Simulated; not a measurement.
Mg2Sn:
```cif
data_Mg8Sn4
_chemical_formula_sum 'Sn4 Mg8'
_space_group_name_H-M_alt 'Fm-3m'
_space_group_IT_number 225
_space_group_name_Hall '-F 4 2 3'
_cell_length_a 6.76067
_cell_length_b 6.76067
_cell_length_c 6.76067
_cell_angle_alpha 90.000
_cell_angle_beta 90.000
_cell_angle_gamma 90.000
loop_
_atom_site_label
_atom_site_type_symbol
_atom_site_symmetry_multiplicity
_atom_site_Wyckoff_symbol
_atom_site_fract_x
_atom_site_fract_y
_atom_site_fract_z
_atom_site_occupancy
Sn1 Sn 4 a 0.00000 0.00000 0.00000 1
Mg1 Mg 8 c 0.25000 0.25000 0.25000 1
```
(The calculation used a cell of 3 atoms; values per cell refer to that cell.)

Relaxed with r²SCAN. Independent-particle spectrum: no excitons, no local fields, no scissors shift; 0.1 eV broadening; ε₁ of the summed bands alone.

**Question.** Tabulate the dielectric function from r²SCAN (plane waves, PAW).

**Answer.** 

```
E (eV)   ε₁ xx  ε₂ xx
------  ------  -----
0.0      15.56   0.00
0.4      15.86   0.00
0.8      16.84   0.00
1.2      18.86   0.00
1.6      23.14   0.00
2.0      38.03   5.21
2.4      46.30  28.10
2.8     -11.66  64.35
3.2     -10.46  23.17
3.6     -14.95  16.64
4.0     -11.87   9.85
4.4      -9.03   6.45
4.8      -7.39   5.04
5.2      -6.39   3.76
5.6      -5.32   2.81
6.0      -4.57   2.08
6.4      -3.85   1.54
6.8      -3.21   1.16
7.2      -2.69   0.94
7.6      -2.29   0.73
8.0      -1.93   0.56
8.4      -1.59   0.44
8.8      -1.31   0.36
9.2      -1.07   0.30
9.6      -0.86   0.26
10.0     -0.69   0.23
10.4     -0.54   0.20
10.8     -0.41   0.19
11.2     -0.31   0.17
11.6     -0.20   0.16
12.0     -0.11   0.14
```

**Question.** From ε at 3.5 eV (xx: -15.09 + 19.92i), find n, k, the normal reflectivity and the absorption coefficient.

**Answer.** n = 2.22, k = 4.477, R = 71 %, α = 2kE/ħc = 1600000 cm⁻¹.

With all bands, ε∞ without local fields is 15.6.

Symmetry was held in the r²SCAN relaxation; of distortions, only those at the zone centre were tested. Scalar-relativistic: spin–orbit coupling is off unless named, which matters more the heavier the elements.

Potentials: the later of the program's two PAW sets.
